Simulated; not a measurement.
Bi:
```xyz
1
Lattice="3.2668 0.0000 0.0000 -1.6334 2.8291 0.0000 0.0000 0.0000 26.0000" Properties=species:S:1:pos:R:3 pbc="T T F"
Bi     0.0000     0.0000    13.0000
```
The layer is periodic in x and y and isolated along z.

In-plane strain on the r²SCAN+D4-relaxed layer, atoms relaxed; plane-wave PAW r²SCAN+D4. Strained cells keep their symmetry and size, so buckling under compression is not allowed; words on stability below refer to the unstrained layer.

```tsv
strain x / y (%)	ΔE (meV/atom)	tension xx (N/m)	tension yy (N/m)	work function (eV)
-4 / -4	81.3	-3.85	-3.85	4.39
-2 / -2	19.4	-1.76	-1.76	4.45
-1 / 0	___	___	___	___
0 / 0	0.0	0.00	0.00	4.50
1 / 0	___	___	___	___
2 / 2	16.1	1.29	1.29	4.55
4 / 4	57.9	2.18	2.18	4.59
```

Question: What belongs in the gaps?

Answer: 
- -1 / 0, ΔE (meV/atom): 1.6
- -1 / 0, tension xx (N/m): -0.55
- -1 / 0, tension yy (N/m): -0.27
- -1 / 0, work function (eV): 4.49
- 1 / 0, ΔE (meV/atom): 1.4
- 1 / 0, tension xx (N/m): 0.48
- 1 / 0, tension yy (N/m): 0.25
- 1 / 0, work function (eV): 4.51

Space group P6/mmm (flat triangular-type). The layer was typed in or built on a layer type; whether it exists free-standing was not checked. It is flat by the symmetry kept. Symmetry was held in the r²SCAN+D4 relaxation; whether a distortion lowers the energy is not shown. The pairwise dispersion correction was not fitted to metals. Scalar-relativistic: spin–orbit coupling is off unless named, which matters more the heavier the elements.

Potentials: the later of the program's two PAW sets.
